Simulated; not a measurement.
GaAs (zinc blende, F-43m), DFT-PBEsol with PAW potentials. The conduction-band minimum lies at Γ, with 1 equivalent valley. Second derivatives d²E/dk² of the lowest band at one valley (eV·Å²), along Cartesian directions:

```tsv
direction	d²E/dk²
[100]	305.8
[010]	305.8
[001]	305.8
[110]	305.5
[101]	305.5
[011]	305.5
```

Find the principal effective masses, the density-of-states mass and the conductivity mass.

Off-diagonal terms follow from H_xy = H[110] − (H_xx + H_yy)/2, and m*/mₑ = 7.620 eV·Å² over each eigenvalue: 0.025, 0.025, 0.025. One valley's DOS mass (m₁m₂m₃)^(1/3) = 0.025, conductivity mass 3/(Σ 1/mᵢ) = 0.025 mₑ.

What effective density of states Nc follows at 300 K for parabolic valleys?

Nc = 2.509e19 × 1 × (0.025)^(3/2) ≈ 9.9e16 cm⁻³.

The PBEsol relaxation kept the symmetry of its start. Scalar-relativistic: spin–orbit coupling is off unless named, which matters more the heavier the elements.

Potentials: the earlier of the program's two PAW sets. The files were generated under PBE; for other functionals the program regenerates the frozen cores, and for LDA and PBEsol the local potential too.

Edges and masses are those of Kohn–Sham bands, whose gap is no quasiparticle gap.
